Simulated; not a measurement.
BaO:
```xyz
4
Lattice="4.4234 0.0000 0.0000 -2.2117 3.8308 0.0000 0.0000 0.0000 32.0000" Properties=species:S:1:pos:R:3 pbc="T T F"
Ba     0.0000     2.5539    14.5867
O      2.2117     1.2769    14.8746
O      0.0000     2.5539    17.1254
Ba     2.2117     1.2769    17.4133
```
Free-standing layer in the xy plane with vacuum along z and no interaction between images.

Relaxed with PBE. Special points in fractions of this cell's reciprocal vectors: Γ (0.000, 0.000, 0.000); M (0.500, 0.000, 0.000); K (0.333, 0.333, 0.000).

List the band energies nearest the valence-band maximum at these points for DFT-PBE with PAW potentials.

In eV from the valence-band maximum; about four levels below and three above (degenerate sets whole), none deeper than 8.9 eV; … stands for higher levels left out; points with the same levels are listed once.

```tsv
k	below	above
Γ	-1.22 -1.22 -0.90 -0.70	1.53 1.95 …
M	-0.79 -0.74 -0.45 -0.37	…
K	-0.95 -0.95 -0.25 0.00	…
```

Space group P-3m1. The layer was typed in or built on a layer type; whether it exists free-standing was not checked. The cell was relaxed with PBE under the symmetry of its start; its stability against distortions is not shown here. Spin–orbit coupling is left out wherever it is not named.

Potentials: the later of the program's two PAW sets.
